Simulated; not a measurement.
Task: Free-standing sheets of C3H, diamond (111) sheet of 3 bilayers layer and MnGe2N4, MA2Z4 (octahedral core, outer Z over the far inner Z)-type layer are relaxed with PBE (plane waves, PAW). Aligned at the vacuum level, what band offsets and what type of junction result?

Result: C3H: VBM -3.84, CBM -0.96 eV; MnGe2N4: VBM -6.23, CBM -5.53 eV. Valence offset 2.39 eV (C3H higher), conduction offset 4.57 eV (MnGe2N4 lower): type III (broken gap).

Mismatch of the primitive lattice constants: 2.529 against 3.044 Å, 16.9 %.

Natural alignment of Kohn–Sham levels: no interface dipole, strain or quasiparticle shift.

Spin orders computed, not proven ground states: MnGe2N4, MA2Z4 (octahedral core, outer Z over the far inner Z)-type layer ferromagnetic. All cells were relaxed under the symmetry of their starts (and spin orders); stability against distortions was not tested throughout. Spin–orbit coupling is left out wherever it is not named. Constructed layers (a layer type filled with these elements): C3H, diamond (111) sheet of 3 bilayers layer; MnGe2N4, MA2Z4 (octahedral core, outer Z over the far inner Z)-type layer.

Potentials: the later of the program's two PAW sets.
